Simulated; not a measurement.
The relaxed structure here is a generated cell of TiC: the first start was made by placing the elements on the sites of a structure type, and the end was not matched to a known phase here, so it may be hypothetical. Known forms of TiC include space group No. 225.

A relaxed structure of TiC. Method: PBE (plane waves to 420 eV, PAW, scalar-relativistic).

```cif
data_C4Ti4
_chemical_formula_sum 'Ti4 C4'
_space_group_name_H-M_alt 'P 1'
_space_group_IT_number 1
_cell_length_a 4.27026
_cell_length_b 4.27026
_cell_length_c 6.54583
_cell_angle_alpha 90.000
_cell_angle_beta 90.000
_cell_angle_gamma 136.999
loop_
_space_group_symop_operation_xyz
  'x, y, z'
loop_
_atom_site_label
_atom_site_type_symbol
_atom_site_fract_x
_atom_site_fract_y
_atom_site_fract_z
_atom_site_occupancy
Ti1 Ti 0.50860 0.49140 0.57198 1
Ti2 Ti 0.49140 0.50860 0.07198 1
Ti3 Ti 0.77985 0.22015 0.82096 1
Ti4 Ti 0.22015 0.77985 0.32096 1
C1 C 0.06309 0.93691 0.83218 1
C2 C 0.93691 0.06309 0.33218 1
C3 C 0.18714 0.81286 0.00562 1
C4 C 0.81286 0.18714 0.50562 1
```

Problem. Find the space group and the Wyckoff positions (tolerance 0.01 Å).

Solution. Space group Cmc2₁ (No. 36); a = 3.1302 Å, b = 7.9462 Å, c = 6.5458 Å, α = β = γ = 90.00°

```tsv
atom	site	symmetry	x	y	z
Ti	4a	m..	0.0000	0.4914	0.4280
Ti	4a	m..	0.0000	0.2202	0.1790
C	4a	m..	0.0000	0.0631	0.6678
C	4a	m..	0.0000	0.1871	0.4944
```

Problem. Give the shortest distances between elements (the closest pairs, up to four, under 3.6 Å).

Solution. C–C 1.50 Å; C–Ti 2.08 Å; Ti–Ti 2.70 Å.

```json
{
 "volume_per_atom": "10.18 Å³",
 "density": "4.89 g/cm³",
 "band_gap": "no gap (metallic)",
 "Density of states at the Fermi level": "about 0.29 states/eV/atom (0.05 eV Fermi–Dirac broadening, 16×16×7 k-mesh)"
}
```

No spin polarisation in the result.

It was reached from a disturbed copy of a Fd-3m (No. 227) cell (AFLOW prototype AB_cF16_227_a_b (B32, as in NaTl)), against which it lies -2.15 eV/atom.
